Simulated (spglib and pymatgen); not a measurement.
## CeB₆ structure problem

CeB6 is modelled in the cubic space group Pm-3m (No. 221), Pearson symbol cP7. Lattice parameters: a = b = c = 4.1283 Å, α = β = γ = 90.00°. Ce on 1b has 24 B at 3.033 Å. B on 6e is coordinated by 1 B at 1.646 Å and 4 B at 1.756 Å and 4 Ce at 3.033 Å. (Neighbours: up to the widest gap in distance over summed covalent radii, below 1.35, at either atom; cation-cation contacts left out.)

List the strongest reflections for Mo Kα radiation (λ = 0.71073 Å).

Simulated powder pattern, Mo Kα, λ = 0.71073 Å (kinematic, ideal powder, no thermal factors, no anomalous dispersion; the 30 strongest lines at most, above 1 %, up to 2θ = 45°):

| 2θ (°) | I/Imax (%) | hkl |
|---|---|---|
| 9.88 | 60 | (100) |
| 13.98 | 100 | (110) |
| 17.15 | 44 | (111) |
| 19.83 | 23 | (200) |
| 22.20 | 54 | (210) |
| 24.34 | 30 | (211) |
| 28.18 | 12 | (220) |
| 29.93 | 34 | (221)+(300) |
| 31.59 | 24 | (310) |
| 33.18 | 15 | (311) |
| 34.70 | 2.7 | (222) |
| 36.16 | 9.9 | (320) |
| 37.58 | 20 | (321) |
| 40.28 | 3.2 | (400) |
| 41.58 | 15 | (322)+(410) |
| 42.84 | 12 | (411)+(330) |
| 44.08 | 4.8 | (331) |

The structure is the DFT-relaxed one (GGA, GGA+U or r2SCAN) of Materials Project entry mp-21343. (spglib and pymatgen; tolerance 0.01 Å.)
